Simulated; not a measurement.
# Data sheet: MoW (DFT)

MoW:
Space group Fm-3m (No. 225); a = b = c = 5.1799 Å, α = β = γ = 90.00°

| atom | site | symmetry | x | y | z |
|---|---|---|---|---|---|
| Mo | 4a | m-3m | 0.0000 | 0.0000 | 0.0000 |
| W | 4b | m-3m | 0.5000 | 0.5000 | 0.5000 |
(The calculation used a cell of 2 atoms; values per cell refer to that cell.)

Space group Fm-3m (No. 225), rock salt; conventional cell a = b = c = 5.180 Å, α = β = γ = 90.00°.

Method: the unnamed program at the PBEsol level (PAW). Structure relaxed to zero pressure with the same functional. Other levels are named where they apply.

**Cell and energy**

```json
{
  "volume_per_atom": "17.37 Å³",
  "density": "13.37 g/cm³",
  "Formation energy from the elements (no fitted shifts)": "1.36 eV/atom"
}
```

**Electronic structure**

```json
{
  "electronic_character": "metallic (no gap)",
  "Density of states at the Fermi level": "1.2 states/eV per atom (mean over ±0.08 eV)",
  "Gap with spin–orbit coupling": "none (metallic)"
}
```

**Mechanics**

```json
{
 "Bulk modulus (Birch–Murnaghan fit)": "219 GPa",
 "Pressure derivative B′": "4.2",
 "Elastic constants (relaxed ions, GPa)": "C11 = 494, C12 = 82.8, C44 = -104",
 "mechanical_stability": "unstable (C has a negative eigenvalue)"
}
```

**Phonons**

```json
{
 "highest_zone_centre_frequency": "187 cm⁻¹",
 "zone_centre_stability": "no imaginary mode at Γ"
}
```

The start of the workflow was typed in or built on a structure type; neither database checked (COD, Materials Project) lists it. Whether it is the stable phase at ambient conditions was not checked. The PBEsol relaxation kept the symmetry of its start. No spin polarisation was allowed. Its formation energy is positive at this level, so the cell may be metastable or incomplete. As this level gives no gap, shear constants depend on the k-mesh and smearing (Fermi–Dirac, 0.1 eV here). As this level gives no gap, phonon frequencies hold no LO–TO term and depend on the k-mesh and smearing (Fermi–Dirac, 0.1 eV here). On the denser mesh and wider smearing of the elastic run this cell carries a stress of 0.3 GPa. The references are the lowest solids computed at this level, not always the standard phases. Spin–orbit coupling is left out wherever it is not named.

Potentials: the earlier of the program's two PAW sets. The files were generated under PBE; for other functionals the program regenerates the frozen cores, and for LDA and PBEsol the local potential too.
